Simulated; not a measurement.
# What DFT gives for CsCu2Br3

```yaml
crystal:
  lattice:
    - [4.88565, 6.16019, 0.00521]
    - [4.87378, -6.15070, 0.01373]
    - [-0.01116, 0.00401, -5.74353]
  atoms:
    - { symbol: Cs, position: [0.65836, 0.33297, 0.70969] }
    - { symbol: Cs, position: [0.32199, 0.66539, 0.26178] }
    - { symbol: Cu, position: [0.83145, 0.85222, 0.99207] }
    - { symbol: Cu, position: [0.15445, 0.15902, 0.50480] }
    - { symbol: Cu, position: [0.15019, 0.14563, 0.01444] }
    - { symbol: Cu, position: [0.84418, 0.84063, 0.50775] }
    - { symbol: Br, position: [0.12188, 0.88774, 0.74787] }
    - { symbol: Br, position: [0.87918, 0.09908, 0.24971] }
    - { symbol: Br, position: [0.60981, 0.85409, 0.75643] }
    - { symbol: Br, position: [0.40163, 0.16243, 0.24786] }
    - { symbol: Br, position: [0.81306, 0.59396, 0.24358] }
    - { symbol: Br, position: [0.15632, 0.41193, 0.77651] }
```

Single point with a composed functional ({exchange: slater, correlation: vwn5}), with U_eff = 5.64 eV on Cu d (all-electron-ortho-atomic projectors), no spin polarisation. Cutoff 420 eV, PAW datasets, 3×3×3 (shifted by 0.5, 0.5, 0 steps) k mesh, fermi-dirac filling (width 0.1 eV).

- Stress: The pressure is -1.2 GPa (compression positive), so with the atoms held at these fractions the cell would first shrink; the forces are large, so a full relaxation may end otherwise. The principal stresses -1.8, -1.6, -0.2 GPa differ, so its shape would change too.
- Forces: The largest is on Br9: 1.44 eV/Å, components (-0.87, -0.94, 0.67). It makes 169° with the line to a nearest neighbour, Cu3 at 2.21 Å, pointing away from it.
- Band edges: Within 0.7 eV of the edges, the states project mainly on Br p (66 %) and Cu d (31 %) below the gap and on Cu s (31 %), Cs s (25 %) and Br s (20 %) above it.
- Charges: Bader charges in e: Cs +0.83, Cu +0.38, Br -0.58 to -0.46. In the mean Cs gives up most and Br takes most.
- Electronic structure: The gap on the k mesh is 2.90 eV; the mesh may miss the band edges, so the true gap of this level can be smaller.

Origin: a strained cell with displaced atoms, so it need not be a known compound. 

Time and hardware: the run behind this (12 atoms in its input) took 3.4 min of wall time on one thread (processor not recorded). The program was a development build.
